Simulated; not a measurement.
## Guessed and relaxed cells of Ru3Rh

The guess for Ru3Rh was made by a generator: random cell by space group and Wyckoff sites (P6/mmm, No. 191). Lengths were set from tabulated atomic sizes, so they are only a guess.

start.cif

```cif
data_structure
_symmetry_space_group_name_H-M 'P 1'
_symmetry_Int_Tables_number 1
_cell_length_a 3.9258
_cell_length_b 3.9258
_cell_length_c 3.9158
_cell_angle_alpha 90.000
_cell_angle_beta 90.000
_cell_angle_gamma 120.000
_cell_volume 52.26
loop_
_atom_site_label
_atom_site_type_symbol
_atom_site_fract_x
_atom_site_fract_y
_atom_site_fract_z
_atom_site_occupancy
Ru1 Ru 0.50000 0.00000 0.00000 1
Ru2 Ru 0.00000 0.50000 0.00000 1
Ru3 Ru 0.50000 0.50000 0.00000 1
Rh1 Rh 0.00000 0.00000 0.00000 1
```

Theory: DFT PBE, scalar-relativistic, plane waves, PAW. Cutoff 420 eV, Gaussian smearing, Γ-centred meshes. Cell and atoms relax first on a coarse mesh and then on a finer one. In between, the cell is made exact in the group found at 0.06 Å. In metals the finer mesh still leaves noise of several meV/atom or more. The steps can't lower the symmetry of their start. No spin polarisation in the relaxation; trial moments died out in a coarse test.

end.cif

```cif
data_structure
_symmetry_space_group_name_H-M 'P 1'
_symmetry_Int_Tables_number 1
_cell_length_a 5.3006
_cell_length_b 5.3006
_cell_length_c 2.4794
_cell_angle_alpha 90.000
_cell_angle_beta 90.000
_cell_angle_gamma 120.000
_cell_volume 60.33
loop_
_atom_site_label
_atom_site_type_symbol
_atom_site_fract_x
_atom_site_fract_y
_atom_site_fract_z
_atom_site_occupancy
Ru1 Ru 0.50000 0.00000 0.00000 1
Ru2 Ru 0.00000 0.50000 0.00000 1
Ru3 Ru 0.50000 0.50000 0.00000 1
Rh1 Rh 0.00000 0.00000 0.00000 1
```

The symmetry stays P6/mmm (No. 191). The volume per atom grows by 15.4 %, from 13.1 to 15.1 Å³. The shortest distance goes from 1.96 Å (Ru–Rh and Ru–Ru) to 2.48 Å (Rh–Rh and Ru–Ru). The ratio c/a of the conventional cell changes by a factor of 0.47. The energy falls by about 11.2 eV/atom (the start's value is from the coarse mesh).

```
Volume per atom                             : 15.08 Å³
Density                                     : 11.18 g/cm³
Energy over the elements                    : +0.75 eV/atom
Gap on the 12×12×18 mesh of the 4-atom cell : 0 eV (a metal)
```

Energies over the elements count from the elements' standard structures at the same level, with no fitted energy shifts. A positive value: parting into the elements would lower its energy.

The last run used Gaussian smearing of 0.10 eV. A later test with randomly moved atoms led to a structure 669 meV/atom lower, so this end is a saddle point or a shallow minimum. In all, the 4 runs took 3.5 min on 1 thread of Intel(R) Xeon(R) Processor @ 2.70GHz (shared host).
